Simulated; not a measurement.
Level of theory: DFT, PBEsol, scalar-relativistic, no spin polarisation; plane waves to 420 eV with PAW datasets, 8×8×8 k-mesh, Gaussian smearing of 0.05 eV. The datasets are the program's generated set soft_2.

A compound XTe has these computed properties.

```yaml
Space_group: Pm-3m (No. 221)
Conventional_cell: a = 3.804 Å, b = 3.804 Å, c = 3.804 Å, α = 90.00°, β = 90.00°, γ = 90.00°
Volume: 27.52 Å³/atom
Band_gap: zero (metallic)
Density_of_states_at_the_Fermi_level: 0.41 states/(eV·atom)
f_electrons_orthogonalised_atomic_orbitals: X 0.53
Formation_energy_from_the_elements_0_K_uncorrected: -1.14 eV/atom
```

Sites: X on 1a, Te on 1b.

Problem. Which element is X?
A. Ra
B. Pa
C. Th
D. Ac

Solution. C. X is Th, so the compound is ThTe.

The start was a prototype's sites filled with these elements; the Crystallography Open Database holds the compound in this structure.

For elements this heavy, spin–orbit coupling would shift levels and gaps; it isn't included here.

Timing: the PBEsol single point behind this (2 atoms in its input) took 2.4 s of wall time on 4 threads (processor not recorded). The program was a development build.
